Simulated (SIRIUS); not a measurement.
SIRIUS run on BaTiO3 (R3m, 5 atoms in the cell; from Materials Project mp-5020, changed as shown): self-consistent single point.

Computed with LDA (PW92), PseudoDojo 0.4 standard norm-conserving LDA (tails mended) pseudopotentials (plane waves; SIRIUS).

The change in words: volume scaled by 1.04. Reference geometry (R3m):
```
CELL_PARAMETERS angstrom
      2.84825     1.64444     2.33556
     -2.84825     1.64444     2.33556
      0.00000    -3.28888     2.33556
ATOMIC_POSITIONS crystal
  Ba 0.00014 0.00014 0.00014
  Ti 0.51333 0.51333 0.51333
  O  0.48895 0.97972 0.48895
  O  0.48895 0.48895 0.97972
  O  0.97972 0.48895 0.48895
```

Reference input (self-consistent single point, DFT, LDA (PW92), plane waves, PseudoDojo 0.4 standard norm-conserving LDA (tails mended) pseudopotentials): parameters.ngridk = 7 7 7; parameters.xc_functionals = [XC_LDA_X, XC_LDA_C_PW]; parameters.gk_cutoff = 9.165 1/bohr; parameters.pw_cutoff = 18.331 1/bohr; parameters.shiftk = 1 1 1; parameters.smearing = gaussian; parameters.smearing_width = 0.0001 Ha; potentials = PseudoDojo 0.4 standard norm-conserving LDA (tails mended) pseudopotentials; parameters.electronic_structure_method = pseudopotential; parameters.num_bands = 24; parameters.num_mag_dims = 0; parameters.num_dft_iter = 100. This run's input differs from it in these lines:

```diff
@@ -33,5 +33,5 @@
     "lattice_vectors": [
-      [5.3824218831, 3.1075431181, 4.4135687476],
-      [-5.3824218831, 3.1075431181, 4.4135687476],
-      [0.0, -6.2150862362, 4.4135687476]
+      [5.4532488182, 3.1484349017, 4.4716475903],
+      [-5.4532488182, 3.1484349017, 4.4716475903],
+      [0.0, -6.2968698034, 4.4716475903]
     ],
@@ -46,11 +46,11 @@
       "Ba": [
-        [0.0, -0.0, 0.0018536989]
+        [-0.0, -0.0, 0.001878092]
       ],
       "Ti": [
-        [0.0, -0.0, 6.7968517357]
+        [-0.0, 0.0, 6.8862925727]
       ],
       "O": [
-        [-2.6415311876, 1.5250889361, 8.6400904517],
-        [-0.0, -3.0501778721, 8.6400904517],
-        [2.6415311876, 1.5250889361, 8.6400904517]
+        [-2.6762909225, 1.5451573967, 8.7537867558],
+        [-0.0, -3.0903147934, 8.7537867558],
+        [2.6762909225, 1.5451573967, 8.7537867558]
       ]
```

Output (repeated stretches shortened):

```
[find] density tolerance         : 1e-06
[find] total energy tolerance    : 1e-07
[find] iter_solver_tol (initial) : 0.01
[find] iter_solver_tol (target)  : 1e-13
[find] num_dft_iter              : 100
Charges and magnetic moments
--------------------------------------------------------------------------------
total charge          : 40.000000
[find] | SCF iteration   0 out of 100|
[diagonalize] iterative solver tolerance (occupied, empty): 0.01 0.01
[diagonalize] average number of iterations: 1.86364
[find] Charges and magnetic moments
[find] total charge          : 40.000000
[find] Energy
   [... lines left out ...]

[find] Charges and magnetic moments
[find] total charge          : 40.000000
[find] Energy
[find] smearing (-TS)                 :       0.00000000
[find] Total energy                   :    -137.29997906 (Ha),    -274.59995812 (Ry)
[find] Free energy (E-TS)             :    -137.29997906 (Ha),    -274.59995812 (Ry)
[find] band gap (eV)                  :       2.29026798
[find] Efermi                         :       0.35735313
[find] iteration : 28, RMS (target) : 6.4295e-07 (1.0000e-06) , energy difference (target) : -5.4550e-10 (1.0000e-07)
[find] bands are converged : true
[find] iterative solver converged : false
[find] converged after 29 SCF iterations!
[find] Charges and magnetic moments
[find] total charge          : 40.000000
[find] Energy
[find] smearing (-TS)                 :       0.00000000
[find] Total energy                   :    -137.29997906 (Ha),    -274.59995812 (Ry)
[find] Free energy (E-TS)             :    -137.29997906 (Ha),    -274.59995812 (Ry)
[find] band gap (eV)                  :       2.29026798
[find] Efermi                         :       0.35735313
[ground_state] === stress tensor components [kbar] ===
[ground_state] === stress_total ===
[ground_state]   149.499577    0.000000   -0.000000
[ground_state]     0.000000  149.499555   -0.000000
[ground_state]    -0.000000   -0.000000  143.559822
[ground_state] ==== total Forces in Ha/bohr =====
[ground_state] atom:    0, force:       0.0000000      0.0000000      0.0021242
[ground_state] atom:    1, force:       0.0000000     -0.0000000      0.0122646
[ground_state] atom:    2, force:       0.0060720     -0.0035057     -0.0047964
[ground_state] atom:    3, force:       0.0000000      0.0070113     -0.0047964
[ground_state] atom:    4, force:      -0.0060720     -0.0035057     -0.0047964
```

The run converged in 29 iterations. SIRIUS prints the stress tensor with tension positive. Against the reference run the free energy goes up by 40.1 meV/atom, the pressure goes from -9.59 to -14.75 GPa and the largest force goes from 0.256 to 0.631 eV/Å.

The structure comes from a collection of computed structures, made at another level of theory; the collection holds predicted forms beside known ones.

Cost on one core: very roughly 4 core-minutes.

The gap that the log prints is read on the run's mesh, which can miss the band edges or a crossing.

“Tails mended”: in these copies of the files the far tail of each local potential was reset to the Coulomb form.
